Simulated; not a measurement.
SiC:
```
SiC
1.0
    0.00000     2.17845     2.17845
    2.17845     0.00000     2.17845
    2.17845     2.17845     0.00000
Si C
1 1
Cartesian
  3.26768   3.26768   3.26768
  0.00000   0.00000   0.00000
```

Cartesian axes are those of the cell as given.

Task: Give the high-frequency dielectric tensor and the Born effective charge tensors of the independent atoms from DFPT, PBEsol (plane waves, PAW).

Result: 
ε∞:
```
7.06  0.00  0.00
0.00  7.06  0.00
0.00  0.00  7.06
```
Z* of atom 1 (Si), rows: field, columns: displacement, in e:
```
2.72  0.00  0.00
0.00  2.72  0.00
0.00  0.00  2.72
```
Z* of atom 2 (C), rows: field, columns: displacement, in e:
```
-2.72   0.00   0.00
 0.00  -2.72   0.00
 0.00   0.00  -2.72
```

Space group F-43m (zinc blende). The PBEsol relaxation kept the symmetry of its start.

Potentials: the earlier of the program's two PAW sets. The files were generated under PBE; for other functionals the program regenerates the frozen cores, and for LDA and PBEsol the local potential too.
